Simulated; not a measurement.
SiC (zinc blende, F-43m) at seven volumes, HSE06 in a plane-wave PAW code, scaled uniformly. One row is withheld.

```
V (Å³/atom)  P (GPa)  gap on the k-mesh (eV)
-----------  -------  ----------------------
9.358          26.25                    2.16
9.667          16.21                    2.18
9.975           7.52                    2.21
10.284          0.00                    2.22
10.592         -6.51                    2.24
10.901             ?                       ?
11.209        -17.00                    2.27
```

### Question
Fit the shown pressures and predict the withheld one.

### Answer
P = (3/2)B₀(x^(7/2) − x^(5/2))[1 + (3/4)(B′ − 4)(x − 1)] with x = (V₀/V)^(2/3). Least squares on the six rows gives V₀ = 10.284 Å³/atom, B₀ = 233 GPa, B′ = 3.80. At V = 10.901, x = 0.9619 and P = -12.15 GPa. The run itself gave -12.14 GPa.

### Question
Do the same for the gap.

### Answer
A parabola in y = ln(V/V₀) gives E_g = 2.22 + (0.6)y + (-1)y² eV; at y = 0.0583 that is 2.26 eV. The run gave 2.26 eV.

The HSE06 relaxation kept the symmetry of its start.

Potentials: the earlier of the program's two PAW sets. The files were generated under PBE; for other functionals the program regenerates the frozen cores, and for LDA and PBEsol the local potential too.
